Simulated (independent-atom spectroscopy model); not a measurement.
Calculated core-loss signals from Born partial cross sections, each subshell integrated from its own tabulated edge; fine structure, white lines and giant resonances are missing. Listed are K, p, d and f edges from 35 to 3200 eV; where a pair is split by more than 0.35 of the window only the lower edge is given, and overlap of windows is ignored. Conditions: 200 keV beam, collection semi-angle 10 mrad, window 50 eV.

Question: Every element of the compound shows at least one peak. Which elements are present, and in what ratio?

```csv
edge (eV),relative intensity
100,32.1
202,100.0
284,13.7
361,15.8
1116,1.1
2371,0.25
```

In this model the signal per atom, relative to the largest, is 0.641 for the peak at 100, 1.00 for the peak at 202, 0.274 for the peak at 284.

Answer: Nb₂GaC. Assignments: 100 Ga M2,3, 202 Nb M4,5, 284 C K, 361 Nb M2,3, 1116 Ga L3, 2371 Nb L3. Intensity over signal per atom gives Ga 32.1/0.641 ≈ 50, Nb 100.0/1.00 ≈ 100, C 13.7/0.274 ≈ 50, in the ratio 1 : 2 : 1.
